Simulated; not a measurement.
Input file for the program:

Input:
```yaml
crystal:
  lattice:
    - [0.0, 2.04, 2.04]
    - [2.04, 0.0, 2.04]
    - [2.04, 2.04, 0.0]
  atoms:
    - { symbol: Au, position: [0.0, 0.0, 0.0] }
kpoints:
  mp_grid: { grid: [14, 14, 14] }
basis: { xc_grid: 2 }
hamiltonian:
  xc: pbesol
  pseudopotentials: { kind: paw }
scf:
  occupations: { method: gaussian, width: 0.1 }
relax:
  f_tol: 0.02
  max_steps: 150
  cell: {}
output: { eigenvalues: true }
```

Output (shortened):

```
Pseudopotential: Au, paw, valence charge 19
Functional definition: PBEsol
Crystal: 1 atoms, lattice volume = 16.979 Å³
Basis set: ecut = 420 eV, 331 PW (Γ), exchange–correlation on 40×40×40 points (8 copies of the dense FFT grid, shifted against one another)
Bands: 14, of which v1, the nominal top of the filled ones, is band 10 counted from 1 (9 counted from 0)
Symmetry: 48 space group operations
Space group: Fm-3m (ITA 225), of the structure as read, at distance tolerance 2.6e-5 Å
k-points: 104 of 2744
SCF iter   1: F=—  HF=-13007.099643 eV  |F-HF|=—  |Δ(HF+E_count)|=         —  Δρ=6.23e-3  dr2=6.11e-3  ethr=1.77e-3  ⟨swp⟩=4.8  Hψ=7318  notcnv=0
preconditioner: auto → none
SCF iter   2: F=—  HF=-13007.097972 eV  |F-HF|=—  |Δ(HF+E_count)|=   1.67e-3  Δρ=2.07e-3  dr2=3.45e-4  ethr=3.22e-5  ⟨swp⟩=2.3  Hψ=2765  notcnv=0
SCF iter   3: F=—  HF=-13007.097866 eV  |F-HF|=—  |Δ(HF+E_count)|=   1.06e-4  Δρ=8.52e-4  dr2=2.99e-5  ethr=1.82e-6  ⟨swp⟩=2.5  Hψ=2238  notcnv=0
SCF iter   4: F=—  HF=-13007.097865 eV  |F-HF|=—  |Δ(HF+E_count)|=   1.74e-6  Δρ=7.49e-5  dr2=1.44e-7  ethr=1.58e-7  ⟨swp⟩=3.0  Hψ=2257  notcnv=0
iter 5 did not close the SCF: its close was put off for the readings that it lacked (scf_convergence_deferred on its scf_iter line)
SCF iter   5: F=-13007.097865 eV  HF=-13007.097865 eV  |F-HF|=4.37e-11  |Δ(HF+E_count)|=   3.17e-7  Δρ=8.99e-6  dr2=3.57e-9  ethr=7.57e-10  ⟨swp⟩=2.3  Hψ=2121  notcnv=0
SCF iter   6: F=-13007.097865 eV  HF=-13007.097865 eV  |F-HF|=9.09e-12  |Δ(HF+E_count)|=   1.10e-9  Δρ=9.19e-7  dr2=1.86e-11  ethr=1.88e-11  ⟨swp⟩=2.5  Hψ=4777  notcnv=0
SCF 1 converged in 6 iterations: F = -13007.097865 eV  dr2 = 1.86e-11
relax step   1: F+E_penalty+E_count = -13007.09786484 eV  Δ(F+E_penalty+E_count) = +0.000e0 eV  max|allowed force component| = 0.000e0 eV/Å  Δτ_max = 0.0000 Å  P = +0.368 GPa  Ω = 16.979 Å³  (6 SCF iters, dr2 threshold 1.00e-7 eV, accepted)
Crystal: 1 atoms, lattice volume = 17.081 Å³
iter 1 solved again at ethr=8.48e-8 eV; its pass at ethr=3.10e-3 eV (dr2=1.61e-5 eV) is discarded
SCF iter   1: F=—  HF=-13007.097742 eV  |F-HF|=—  |Δ(HF+E_count)|=         —  Δρ=4.02e-4  dr2=2.75e-5  ethr=8.48e-8  ⟨swp⟩=2.0  Hψ=9433  notcnv=0
preconditioner: auto → none
SCF iter   2: F=—  HF=-13007.097734 eV  |F-HF|=—  |Δ(HF+E_count)|=   8.03e-6  Δρ=1.81e-4  dr2=2.25e-6  ethr=8.48e-8  ⟨swp⟩=2.0  Hψ=2021  notcnv=0
SCF iter   3: F=—  HF=-13007.097733 eV  |F-HF|=—  |Δ(HF+E_count)|=   6.69e-7  Δρ=7.06e-5  dr2=3.95e-7  ethr=1.19e-8  ⟨swp⟩=2.8  Hψ=2467  notcnv=0
SCF iter   4: F=-13007.097733 eV  HF=-13007.097733 eV  |F-HF|=6.00e-9  |Δ(HF+E_count)|=   5.68e-8  Δρ=2.22e-5  dr2=3.53e-8  ethr=5.26e-10  ⟨swp⟩=3.9  Hψ=4264  notcnv=0
SCF 2 converged in 4 iterations: F = -13007.097733 eV  dr2 = 3.53e-8
relax step   2: F+E_penalty+E_count = -13007.09773327 eV  Δ(F+E_penalty+E_count) = +1.316e-4 eV  max|allowed force component| = 0.000e0 eV/Å  Δτ_max = 0.0000 Å  P = -0.683 GPa  Ω = 17.081 Å³  energy of the carried Pulay correction = -2.920e-5 eV  (4 SCF …
Crystal: 1 atoms, lattice volume = 17.015 Å³
iter 1 solved again at ethr=3.44e-8 eV; its pass at ethr=3.10e-3 eV (dr2=6.53e-6 eV) is discarded
SCF iter   1: F=—  HF=-13007.097898 eV  |F-HF|=—  |Δ(HF+E_count)|=         —  Δρ=2.48e-4  dr2=1.08e-5  ethr=3.44e-8  ⟨swp⟩=2.0  Hψ=9430  notcnv=0
preconditioner: auto → none
SCF iter   2: F=—  HF=-13007.097902 eV  |F-HF|=—  |Δ(HF+E_count)|=   3.72e-6  Δρ=1.08e-4  dr2=8.26e-7  ethr=3.44e-8  ⟨swp⟩=2.0  Hψ=2022  notcnv=0
SCF iter   3: F=—  HF=-13007.097895 eV  |F-HF|=—  |Δ(HF+E_count)|=   6.99e-6  Δρ=4.21e-5  dr2=1.37e-7  ethr=4.35e-9  ⟨swp⟩=2.8  Hψ=2446  notcnv=0
SCF iter   4: F=—  HF=-13007.097895 eV  |F-HF|=—  |Δ(HF+E_count)|=   2.53e-8  Δρ=9.58e-6  dr2=6.24e-9  ethr=7.21e-10  ⟨swp⟩=1.0  Hψ=1461  notcnv=0
SCF iter   5: F=—  HF=-13007.097895 eV  |F-HF|=—  |Δ(HF+E_count)|=  2.73e-10  Δρ=1.04e-6  dr2=6.31e-11  ethr=3.28e-11  ⟨swp⟩=2.0  Hψ=1575  notcnv=0
SCF iter   6: F=-13007.097895 eV  HF=-13007.097895 eV  |F-HF|=3.64e-12  |Δ(HF+E_count)|=    0.00e0  Δρ=7.93e-8  dr2=4.08e-13  ethr=1.00e-12  ⟨swp⟩=5.0  Hψ=5316  notcnv=0
SCF 3 converged in 6 iterations: F = -13007.097895 eV  dr2 = 4.08e-13
relax step   3: F+E_penalty+E_count = -13007.09789507 eV  Δ(F+E_penalty+E_count) = -3.023e-5 eV  max|allowed force component| = 0.000e0 eV/Å  Δτ_max = 0.0000 Å  P = -0.003 GPa  Ω = 17.015 Å³  energy of the carried Pulay correction = -1.021e-5 eV  (6 SCF iters, accepted)
Crystal: 1 atoms, lattice volume = 17.015 Å³
iter 1 solved again at ethr=2.64e-9 eV; its pass at ethr=3.10e-3 eV (dr2=5.02e-7 eV) is discarded
SCF iter   1: F=—  HF=-13007.097902 eV  |F-HF|=—  |Δ(HF+E_count)|=         —  Δρ=2.95e-6  dr2=2.36e-10  ethr=2.64e-9  ⟨swp⟩=3.8  Hψ=11945  notcnv=0
preconditioner: auto → none
SCF iter   2: F=—  HF=-13007.097901 eV  |F-HF|=—  |Δ(HF+E_count)|=   5.93e-7  Δρ=1.37e-6  dr2=4.76e-11  ethr=1.24e-12  ⟨swp⟩=2.0  Hψ=2456  notcnv=0
SCF iter   3: F=-13007.097901 eV  HF=-13007.097901 eV  |F-HF|=5.46e-12  |Δ(HF+E_count)|=  2.91e-11  Δρ=3.02e-7  dr2=9.62e-12  ethr=1.00e-12  ⟨swp⟩=6.6  Hψ=6876  notcnv=0
SCF 4 converged in 3 iterations: F = -13007.097901 eV  dr2 = 9.62e-12
relax step   4: F+E_penalty+E_count = -13007.09790136 eV  Δ(F+E_penalty+E_count) = -6.284e-6 eV  max|allowed force component| = 0.000e0 eV/Å  Δτ_max = 0.0000 Å  P = -0.004 GPa  Ω = 17.015 Å³  stress off target by 3.57e-3 GPa  SCF on the basis re-selected at …
basis re-selected at this cell: Δ(F+E_penalty+E_count) = -6.284e-6 eV, ΔP =  0.000 GPa vs the last step
SCF converged after 3 iterations
Stability not checked: this state was not tested for a lower state beside it, because too few of the mixer's solves of this state at the end of the SCF gave a …
Free energy (F): -13007.097901 eV
Harris-Foulkes:  -13007.097901 eV  (|F-HF|=5.46e-12)
Internal energy: -13007.096658 eV  (E = F + TS)
E sigma→0 (E₀):  -13007.097279 eV
Entropy (-TS):   -0.001244 eV (-1.244 meV/atom)
Fermi energy:    20.443292 eV
--- Per-component energies (eV) ---
  E_band       = -209.649957
  E_kinetic    = 604.654732
  E_local      = -1703.591555  (includes V_loc(G=0)·N_el)
  E_nonlocal   = 77.636600
  E_hartree    = 724.931230
  E_xc         = -226.614041
  E_vxc        = -274.651415  (∫ρ·V_xc dr)
  E_paw        = -9565.707661  (= ΣΔE_a)
  E_vpaw       = -363.562376  (= ΣTr[D̂ρ^β])
  E_aug_tail   = 0.001434  (compensation charges beyond the density's cutoff)
  E_ewald      = -2918.716876
  E_core_change = 0.309479  (= ΣΔE_core)
  E_smearing   = -0.001244  (= −TS)
  E_closure    =  0.000000  (closes the sum)
  Σ components = -13007.097901   (vs F -13007.097901, Δ=0.00e0)
  [band-id]    e_kinetic+e_local+e_nonlocal+2·e_hartree+e_vxc+e_vpaw+e_augmentation_tail = -209.650121   (vs E_band -209.649957, Δ=-1.64e-4)
--- Forces (eV/Å), atoms counted from 1 ---
  atom   1  Au     0.00000000     0.00000000     0.00000000
  max |Σ_I F_I| component: 0.0 eV/Å
--- Stress (GPa, compression-positive) ---
       -0.003570       0.000000       0.000000
        0.000000      -0.003570       0.000000
        0.000000       0.000000      -0.003570
  P = ⅓ Tr σ = -0.0036 GPa (-0.036 kbar)
--- Band table (eV; the first three rows and the last of 104) ---
  k-point 0: bands = ["-85.0029", "-36.3011", "-36.3011", "-36.3011", "10.5430", "15.8026", "15.8026", "15.8026", "17.3429", "17.3429", "34.9051", "38.9126", "38.9126", "38.9126"]
  k-point 1: bands = ["-85.0023", "-36.3122", "-36.3028", "-36.3028", "10.7215", "15.7440", "15.8639", "15.8639", "17.3154", "17.3154", "35.1126", "37.8250", "39.1251", "39.1251"]
  k-point 2: bands = ["-85.0006", "-36.3431", "-36.3075", "-36.3075", "11.2321", "15.6141", "16.0059", "16.0059", "17.2799", "17.2799", "35.2487", "36.0518", "39.6992", "39.6992"]
  k-point 103: bands = ["-84.9870", "-36.4631", "-36.4353", "-36.3875", "14.4279", "14.9015", "15.7970", "17.2759", "18.8805", "25.2347", "25.8613", "27.6131", "29.9152", "42.1989"]
--- Relaxed structure (3 steps of the walk, 2 accepted, 1 SCFs on fresh bases) ---
  F+E_penalty+E_count = -13007.09790136 eV   max|allowed force component| = 0.000e0 eV/Å   (the final SCF, on the basis selected at the relaxed cell)
  cell:  # Å, volume = 17.0149 Å³
    - [0.0, 2.0414244717209242, 2.0414244717209242]
    - [2.0414244717209242, 0.0, 2.0414244717209242]
    - [2.0414244717209242, 2.0414244717209242, 0.0]
  atoms:
    - { symbol: Au, position: [0.0, 0.0, 0.0] }
```

Cost: around 10 core-seconds (rough) on shared cores.

The cell was relaxed with PBEsol under the symmetry of its start. Spin–orbit coupling is left out wherever it is not named.

Potentials: the later of the program's two PAW sets.

The program is a plane-wave DFT code.
